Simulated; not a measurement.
An input:

Input:
```yaml
crystal:
  lattice:
    - [4.3580822966, 0.0, 0.0]
    - [-2.1790411483, 3.7742099806, 0.0]
    - [0.0, 0.0, 7.2310853076]
  atoms:
    - { symbol: Ca, position: [0.0, 0.0, 0.0] }
    - { symbol: Zn, position: [0.3333333333, 0.6666666667, 0.6331288219] }
    - { symbol: Zn, position: [0.6666666667, 0.3333333333, 0.3668711781] }
    - { symbol: Sb, position: [0.3333333333, 0.6666666667, 0.2557955581] }
    - { symbol: Sb, position: [0.6666666667, 0.3333333333, 0.7442044419] }
kpoints:
  mp_grid: { grid: [11, 11, 6] }
  band_path:
    path:
      - [[0.0, 0.0, 0.0], [0.5, 0.0, 0.0], [0.3333333333, 0.3333333333, 0.0], [0.0, 0.0, 0.0], [0.0, 0.0, 0.5], [0.5, 0.0, 0.5], [0.3333333333, 0.3333333333, 0.5], [0.0, 0.0, 0.5]]  # Γ-M-K-Γ-A-L-H-A
      - [[0.5, 0.0, 0.5], [0.5, 0.0, 0.0]]  # L-M
      - [[0.3333333333, 0.3333333333, 0.5], [0.3333333333, 0.3333333333, 0.0]]  # H-K
    npoints: 12
basis: { xc_grid: 2 }
hamiltonian:
  xc: lda
  pseudopotentials: { kind: paw }
scf:
  n_extra_bands: 10
  convergence: { dr2_threshold: 0.0000000001 }
  occupations: { method: gaussian, width: 0.05 }
checkpoint: { write: metal.run }
output:
  forces: true
  stress: true
  eigenvalues: true
  cutoff_correction: 700 eV
  dos:
    e_range: [-15.0, 12.0]
    de: 0.05
    nscf_kmesh: { grid: [17, 17, 9] }
    projected: { site_lists: { cell: [Ca, Sb, Zn] } }
```

### Question
How many symmetry operations and irreducible k-points will the run report?

### Answer
12 operations, 84 of 726 k-points.

### Question
With a cutoff of 420 eV, how many plane waves at Γ?

### Answer
2311.

It took about 100 core-seconds (a rough figure) on shared server cores.

Space group P-3m1. The workflow started from a Materials Project entry (that database holds measured and hypothetical structures alike); the Crystallography Open Database files this formula in space group No. 164, but the cells were not matched. Whether it is the stable phase at ambient conditions was not checked. Symmetry was held in the LDA relaxation; of distortions, only those at the zone centre were tested. A small band overlap can be real or an error of a semilocal functional. Spin–orbit coupling is left out wherever it is not named.

Potentials: the later of the program's two PAW sets.

The program is a plane-wave DFT code.
